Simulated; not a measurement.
HfMo$_{2}$C$_{2}$O$_{2}$:
```xyz
7
Lattice="2.9956 0.0000 0.0000 -1.4978 2.5943 0.0000 0.0000 0.0000 42.0000" Properties=species:S:1:pos:R:3 pbc="T T F"
O      1.4978     0.8648    17.1433
Mo     0.0000     1.7295    18.3112
C      1.4978     0.8648    19.5849
Hf     0.0000     0.0000    21.0000
C      0.0000     1.7295    22.4151
Mo     1.4978     0.8648    23.6888
O      0.0000     1.7295    24.8567
```
Free-standing layer in the xy plane with vacuum along z and no interaction between images.

Relaxed with r²SCAN+D4. Special points in fractions of this cell's reciprocal vectors: Γ (0.000, 0.000, 0.000); M (0.500, 0.000, 0.000); K (0.333, 0.333, 0.000).

### Question
List the band energies nearest the Fermi level at these points for r²SCAN+D4 (plane waves, PAW).

### Answer
In eV from the Fermi level; about four levels below and three above (degenerate sets whole), none deeper than 8.9 eV; points with the same levels are listed once.

```
k                    below                above
-  -----------------------  -------------------
Γ  -3.26 -3.26 -1.75 -0.63       0.02 0.02 0.63
M  -2.74 -2.25 -2.19 -1.16       0.89 1.51 1.92
K  -3.61 -3.61 -1.49 -1.34  0.48 0.48 2.61 2.61
```

Space group P-3m1 (ordered double-metal MXene-type). The layer was typed in or built on a layer type; whether it exists free-standing was not checked. The cell was relaxed with r²SCAN+D4 under the symmetry of its start; whether a distortion lowers the energy is not shown. The run is not spin-polarised. No Hubbard U is applied. A small band overlap can be real or an error of a semilocal functional. The Fermi level of a semimetal is unsure by some 0.05 eV on such meshes. Spin–orbit coupling is left out wherever it is not named.

Potentials: the later of the program's two PAW sets.
